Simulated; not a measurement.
Te2Pt:
```yaml
crystal:
  lattice:
    - [4.08816, 0.00000, 0.00000]
    - [-2.04408, 3.54045, 0.00000]
    - [0.00000, 0.00000, 5.39400]
  atoms:
    - { symbol: Te, position: [0.33333, 0.66667, 0.25264] }
    - { symbol: Te, position: [0.66667, 0.33333, 0.74736] }
    - { symbol: Pt, position: [0.00000, 0.00000, 0.00000] }
```

Relaxed with DFT-PBE with PAW potentials. Indices refer to the conventional cell of P-3m1, a = b = 4.0882 Å, c = 5.3940 Å, α = β = 90.00°, γ = 120.00°.

Task: Simulate the powder diffraction pattern (Cu Kα, λ = 1.54184 Å; lines above 1 %) up to 2θ = 90°.

Result: Simulated powder pattern, Cu Kα, λ = 1.54184 Å (kinematic, ideal powder, no thermal factors, no anomalous dispersion; the 30 strongest lines at most, above 1 %, up to 2θ = 90°):

| 2θ (°) | d (Å) | I/Imax (%) | hkl |
|---|---|---|---|
| 16.43 | 5.394 | 30 | (0001) |
| 25.15 | 3.540 | 4.6 | (1 0 -1 0) |
| 30.19 | 2.960 | 100 | (0 1 -1 1)+(1 0 -1 1) |
| 42.12 | 2.145 | 49 | (1 0 -1 2)+(0 1 -1 2) |
| 44.31 | 2.044 | 40 | (1 1 -2 0) |
| 47.57 | 1.911 | 13 | (1 1 -2 1) |
| 50.78 | 1.798 | 2.0 | (0003) |
| 54.56 | 1.682 | 19 | (2 0 -2 1)+(0 2 -2 1) |
| 57.49 | 1.603 | 16 | (1 0 -1 3)+(0 1 -1 3) |
| 62.79 | 1.480 | 15 | (0 2 -2 2)+(2 0 -2 2) |
| 69.64 | 1.350 | 4.9 | (1 1 -2 3) |
| 69.74 | 1.348 | 3.5 | (0004) |
| 72.82 | 1.299 | 16 | (1 2 -3 1)+(2 1 -3 1) |
| 75.34 | 1.261 | 7.1 | (0 2 -2 3)+(2 0 -2 3) |
| 80.05 | 1.199 | 15 | (2 1 -3 2)+(1 2 -3 2) |
| 81.57 | 1.180 | 7.0 | (3 0 -3 0) |
| 83.93 | 1.153 | 2.6 | (3 0 -3 1)+(0 3 -3 1) |
| 86.45 | 1.126 | 12 | (1 1 -2 4) |

The cell was relaxed with PBE under the symmetry of its start. No spin polarisation was allowed. A crystal of weakly bound layers computed without a dispersion correction: the cell and the soft elastic constants depend strongly on that. Scalar-relativistic: spin–orbit coupling is off unless named, which matters more the heavier the elements.

Potentials: the later of the program's two PAW sets.
